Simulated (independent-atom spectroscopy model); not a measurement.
## KFeO₂: electron backscattering and penetration

Material: KFeO₂, density 3.029 g/cm³ (from a DFT-relaxed cell). Simulated by single-scattering Monte Carlo in a thick homogeneous target (6000 tracks per energy, so values carry statistical noise): Dirac partial-wave elastic cross sections of free atoms and continuous slowing down by the Joy-Luo formula, without straggling or secondary electrons. Tracks are followed down to 3 % of the beam energy or 100 eV, whichever is larger.

Beam tilt 45° from the normal.

| beam (keV) | backscatter coefficient | mean exit energy / beam energy | depth holding 99 % of tracks (nm) | median deposition depth (nm) | radius holding 90 % of exits (nm) |
| --- | --- | --- | --- | --- | --- |
| 2 | 0.31 | 0.68 | 64 | 18 | 39 |
| 5 | 0.32 | 0.70 | 270 | 77 | 170 |
| 20 | 0.31 | 0.70 | 2700 | 820 | 1800 |

Run: 0.75 s of CPU time on 1 thread of Intel(R) Xeon(R) Processor @ 2.60GHz (shared host), peak memory 0.87 GiB.
